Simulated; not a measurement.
A starting guess for Si₂W:

```xyz
6
Lattice="0.0000 4.1072 4.2480 2.3847 0.0000 4.2480 2.3847 4.1072 0.0000" Properties=species:S:1:pos:R:3 pbc="T T T"
Si     2.3847     5.4502     4.2480
Si     2.3847     2.7641     4.2480
Si     3.5770     4.8177     6.3719
Si     3.5770     7.5038     6.3719
W      0.0000     0.0000     0.0000
W      1.1923     2.0536     2.1240
```

What pressure and largest force component does the unnamed program at the PBE level (PAW) find here?

-1.5 GPa and 0.21 eV/Å.

Cell and atoms are relaxed under the start's symmetry. What changes?

The volume shrinks by 1.6 % and the energy changes by -32 meV/atom; space group Fddd. Structure at the end of this first relaxation, on a coarse k-mesh:
```xyz
6
Lattice="0.0000 3.9616 4.5014 2.2952 0.0000 4.5014 2.2952 3.9616 0.0000" Properties=species:S:1:pos:R:3 pbc="T T T"
Si     2.2952     5.2602     4.5014
Si     2.2952     2.6630     4.5014
Si     3.4427     4.6438     6.7521
Si     3.4427     7.2410     6.7521
W      0.0000     0.0000     0.0000
W      1.1476     1.9808     2.2507
```

The cell is a constructed one: a structure type filled with these elements; neither database checked (COD, Materials Project) lists it. It is not the phase usual at ambient conditions (space group No. 139). Symmetry was held in the PBE relaxation; whether a distortion lowers the energy is not shown. The run is not spin-polarised. Scalar-relativistic: spin–orbit coupling is off unless named, which matters more the heavier the elements.

Potentials: the later of the program's two PAW sets.
